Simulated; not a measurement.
# How far is this LiTa2H2 from the hull?

Theory: DFT PBE, scalar-relativistic, plane waves, PAW. All cells share a 420 eV cutoff and Γ-centred k meshes spaced at most about 0.3 Å⁻¹ (about 0.25 or finer for metals, 2π included). No spin polarisation.

The zero of energy is the elements' standard structures at the same level (H₂ as a molecule); no fitted shifts are applied.

Temperature and zero-point effects are left out. Spin–orbit coupling, which can matter for Ta, is left out. With hydrogen, zero-point motion can shift formation energies by some tens of meV/atom.

The competitors are the elements and 3 reference phases of this chemical system (from databases or known types: LiH, Ta2H, TaH2), relaxed at the same level; other known phases may be missing.

The candidate was reached from: TbAl2Si2 type (P-3m1).

```
Li Ta H
1.0
     3.40269    0.00000    0.00000
    -1.70135    2.94682    0.00000
     0.00000    0.00000    6.40879
Li Ta H
1 2 2
Direct
  0.00000 0.00000 0.00000
  0.33333 0.66667 0.64493
  0.66667 0.33333 0.35507
  0.33333 0.66667 0.33439
  0.66667 0.33333 0.66561
```

Problem. Into what would it decompose?

Solution. Its formation energy is 0.286 eV/atom. The lowest competing mixture at this composition is this:

```tsv
phase	space group	source	share of atoms	ΔE_f (eV/atom)
LiH	Fm-3m (No. 225)	textbook type	0.4000	-0.417
Ta2H	C222 (No. 21)	Materials Project	0.6000	-0.156
```

The mixture lies at -0.260 eV/atom, and the candidate lies 0.55 eV/atom above it. The candidate matches no cell in the subsets of the Crystallography Open Database and the Materials Project at hand. A phase this far over the hull is unlikely to be made.
